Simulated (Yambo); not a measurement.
LaAlH₆: lowest vertical excitons

```
CELL_PARAMETERS angstrom
      3.25800     1.88101     2.09713
     -3.25800     1.88101     2.09713
      0.00000    -3.76201     2.09713
ATOMIC_POSITIONS crystal
  H  0.93995 0.29183 0.29183
  H  0.06005 0.70817 0.70817
  H  0.29183 0.93995 0.29183
  H  0.70817 0.06005 0.70817
  H  0.29183 0.29183 0.93995
  H  0.70817 0.70817 0.06005
  Al 0.00000 0.00000 0.00000
  La 0.50000 0.50000 0.50000
```

The geometry is that of Materials Project entry mp-1079283, symmetrised and not relaxed again.

BSE in Yambo on norm-conserving PBEsol (Quantum ESPRESSO, 110 Ry, without SOC) bands: 8×8×8 mesh, 3 valence and 8 conduction bands, static screening with 38 bands and a 3 Ry block, scissor 1.66 eV, Tamm-Dancoff; field along x.

```csv
state,energy (eV),states within 2 meV,relative strength,class,main transitions
1,4.25,1,< 0.01,dark,VB → CB (93 %)
2,4.32,2,< 0.01,dark,VB → CB (98 %)
3,4.33,2,0.94,strong,VB → CB (98 %)
4,4.35,1,< 0.01,dark,VB → CB (99 %)
5,4.38,1,< 0.01,dark,VB → CB (98 %)
6,4.39,2,< 0.01,dark,VB → CB (95 %)
7,4.39,2,1.00,strong,VB → CB (98 %)
8,4.40,1,< 0.01,dark,VB → CB (96 %)
```

These are vertical excitations (zero momentum); the indirect quasiparticle gap, about 3.46 eV, is smaller than the direct one (4.66 eV on the GW mesh). The direct quasiparticle gap on this mesh is 4.56 eV; counted from there, state 1 is bound by 0.31 eV. On a 4×4×4 mesh the same difference is 0.50 eV, so it isn't converged.

Spin singlets only. Strengths are relative to the strongest of the lowest states of this run; strong means a line over 3 % of the spectrum's maximum, dark under 0.03 %. Absolute energies carry the error of the G0W0 scissor, whose convergence isn't established; the long-wavelength screening was taken along (1,1,1) although the crystal is anisotropic.

The 4f states are in the valence at their DFT position.

The structure is a Materials Project entry; no match was found in the copy of COD used, and its stability was not checked.
